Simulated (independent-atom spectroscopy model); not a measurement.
# La₂ThSe₅: X-ray fluorescence

Material: La₂ThSe₅, density 6.826 g/cm³ (from a DFT-relaxed cell). Calculated with the Sherman equation for a thick sample under monochromatic light: primary fluorescence only, ideal detector. Only a fixed set of main lines is modelled (Kα, Kβ; from Sc Lℓ, Lη, Lα, Lβ1-4,6,15, Lγ1-3; from Gd Mα and Mβ, which are rough), and Siegbahn partners within 80 eV are merged at their weighted mean. Lines under 1 keV or 0.3 % are left out.

Input settings:

```yaml
task: "xrf"
elements: ["La", "Th", "Se"]
counts: [2, 1, 5]
density: 6.826   # g/cm^3
photon_energy: 59.54   # keV
incidence_angle: 45   # deg
take_off_angle: 45   # deg
```

Conditions: 59.54 keV photons, incidence 45°, take-off 45° from the surface.

```tsv
energy (keV)	assignment	relative intensity	depth (μm)
4.649	La Lα1,2	0.49	2.0
5.042	La Lβ1	0.30	2.4
11.208	Se Kα1,2	8.6	11
12.494	Se Kβ1,3	1.7	14
12.809	Th Lα2	0.37	8.1
12.968	Th Lα1	3.3	8.4
15.619	Th Lβ2,15	1.2	13
15.641	Th Lβ4	0.57	13
16.202	Th Lβ1	3.9	14
16.426	Th Lβ3	0.48	12
18.980	Th Lγ1	1.0	17
33.034	La Kα2	53.1	49
33.442	La Kα1	100.0	50
37.720	La Kβ3	12.6	62
37.801	La Kβ1	24.5	63
38.728	La Kβ2	8.4	65
```

The depth is the 1/e sampling depth of each line in this geometry.
